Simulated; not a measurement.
fluorite-structured ThN2

Level of theory: DFT, PBEsol, scalar-relativistic, no spin polarisation; plane waves to 420 eV with PAW datasets, Γ-centred 10×10×10 mesh, 0.05 eV Gaussian smearing. The datasets are the program's generated set soft_2.

```cif
data_structure
_symmetry_space_group_name_H-M 'Fm-3m'
_symmetry_Int_Tables_number 225
_cell_length_a 5.6169
_cell_length_b 5.6169
_cell_length_c 5.6169
_cell_angle_alpha 90.000
_cell_angle_beta 90.000
_cell_angle_gamma 90.000
_cell_volume 177.21
loop_
_atom_site_label
_atom_site_type_symbol
_atom_site_symmetry_multiplicity
_atom_site_Wyckoff_symbol
_atom_site_fract_x
_atom_site_fract_y
_atom_site_fract_z
_atom_site_occupancy
Th1 Th 4 a 0.00000 0.00000 0.00000 1
N1 N 8 c 0.25000 0.75000 0.75000 1
```

The cell came from substitution into a structure type; whether the compound takes it is for experiment to say.

Which orbitals carry the states at the Fermi level, and how many states are there?

Within 0.1 eV of it: N 2p 79 %, Th 5f 12 % (shares among the projected shells). The density of states at the Fermi level is about 2.5 states/eV per cell, averaged over 0.3 eV.

Density of states (tetrahedra, averaged over 0.5 eV; states/eV per cell of 3 atoms; energy in eV from the Fermi level; projections on Löwdin-orthogonalised atomic orbitals, summed over sites):

```csv
E,total,N 2p,Th 6d,Th 5f,Th 6p,Th 7s
-4.10,0.25,0.14,0.07,0.00,0.00,0.02
-3.60,1.08,0.67,0.31,0.02,0.01,0.04
-3.10,2.63,1.69,0.70,0.07,0.05,0.07
-2.60,2.51,1.63,0.65,0.07,0.08,0.04
-2.10,3.10,2.08,0.56,0.17,0.15,0.06
-1.60,2.19,1.54,0.29,0.16,0.09,0.04
-1.10,2.12,1.54,0.19,0.22,0.10,0.01
-0.60,3.86,2.88,0.25,0.50,0.17,0.01
-0.10,3.08,2.40,0.13,0.42,0.10,0.01
0.40,3.00,2.49,0.10,0.25,0.12,0.02
0.90,0.18,0.15,0.00,0.01,0.01,0.00
1.40,0.00,0.00,0.00,0.00,0.00,0.00
1.90,0.00,0.00,0.00,0.00,0.00,0.00
2.40,0.00,0.00,0.00,0.00,0.00,0.00
2.90,0.00,0.00,0.00,0.00,0.00,0.00
3.40,0.00,0.00,0.00,0.00,0.00,0.00
3.90,0.23,0.01,0.06,0.14,0.00,0.00
```

A formal count (Th⁴⁺, N³⁻) falls 2 electrons a formula unit short of closing the anions' shells, so the anion bands keep holes, which fits the metal found.

For elements this heavy, spin–orbit coupling would shift levels and gaps; it isn't included here.

The PBEsol single point behind this (3 atoms in its input) needed 2.1 s on 4 threads of Arm Neoverse V2, with a peak memory of 0.36 GiB. The command was `dft run input.yaml --threads 4 --pin off --max-ram 4096MiB --backend cpu --events-out ev --progress --plain --runs-dir out`. The host was shared, so the time is rough. The program was a development build.
